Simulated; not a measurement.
SiNi$_{2}$ in space group P6_3/mmc (No. 194; Si on 2d, Ni on 2c, Ni on 2a) at seven volumes, the unnamed program at the PBE level (PAW), shape and atoms relaxed at each. One row is withheld.

| V (Å³/atom) | P (GPa) |
|---|---|
| 10.031 | 23.75 |
| 10.362 | 14.44 |
| 10.693 | 6.61 |
| 11.023 | 0.01 |
| 11.354 | -5.54 |
| 11.685 | ? |
| 12.015 | -14.09 |

Task: Fit the shown pressures and predict the withheld one.

Result: P = (3/2)B₀(x^(7/2) − x^(5/2))[1 + (3/4)(B′ − 4)(x − 1)] with x = (V₀/V)^(2/3). Least squares on the six rows gives V₀ = 11.024 Å³/atom, B₀ = 201 GPa, B′ = 4.76. At V = 11.685, x = 0.9619 and P = -10.19 GPa. The run itself gave -10.19 GPa.

The first step of the workflow began from a Materials Project structure, measured or hypothetical; the Crystallography Open Database files this formula in space group No. 194, but the cells were not matched. Whether it is the stable phase at ambient conditions was not checked. The cell was relaxed with PBE under the symmetry of its start; its stability against distortions is not shown here. The run is not spin-polarised.

Potentials: the later of the program's two PAW sets.
